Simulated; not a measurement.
A relaxed structure of WC. Space group P-6m2 (No. 187), AFLOW prototype AB_hP2_187_d_a (B_h, as in WC). All values below come from PBE (plane waves to 420 eV, PAW, scalar-relativistic).

```cif
data_CW
_chemical_formula_sum 'W1 C1'
_space_group_name_H-M_alt 'P-6m2'
_space_group_IT_number 187
_space_group_name_Hall 'P -6 2'
_cell_length_a 2.92196
_cell_length_b 2.92196
_cell_length_c 2.84728
_cell_angle_alpha 90.000
_cell_angle_beta 90.000
_cell_angle_gamma 120.000
loop_
_atom_site_label
_atom_site_type_symbol
_atom_site_symmetry_multiplicity
_atom_site_Wyckoff_symbol
_atom_site_fract_x
_atom_site_fract_y
_atom_site_fract_z
_atom_site_occupancy
W1 W 1 a 0.00000 0.00000 0.00000 1
C1 C 1 f 0.66667 0.33333 0.50000 1
```

For WC, the volume per atom comes out as 10.53 Å³ and the band gap is no gap (metallic). The density of states at the Fermi level is about 0.15 states/eV/atom (0.05 eV Fermi–Dirac broadening, 18×18×16 k-mesh) and the shortest distances is C–W 2.21 Å; C–C 2.85 Å; W–W 2.85 Å. The k-mesh is 18×18×16.

Band energies at high-symmetry points (eV from the Fermi level; labels of this space group; no spin-orbit coupling), from −5 eV up to 2.9 eV:

| point | energies |
|---|---|
| Γ | -4.23 -3.29 -3.29 0.09 |
| M | -3.55 -3.50 -0.47 2.31 |
| K | -4.50 -3.38 0.63 0.96 2.00 |
| A | -2.00 -2.00 -0.57 -0.57 |
| L | -4.26 -4.15 0.26 |
| H | -1.62 -0.64 |

No spin polarisation in the result.

The run could not lose the symmetry of its start; a randomly shaken copy of 2 atoms returns to this structure.

All atoms sit on sites fixed by symmetry, so only the cell could relax.
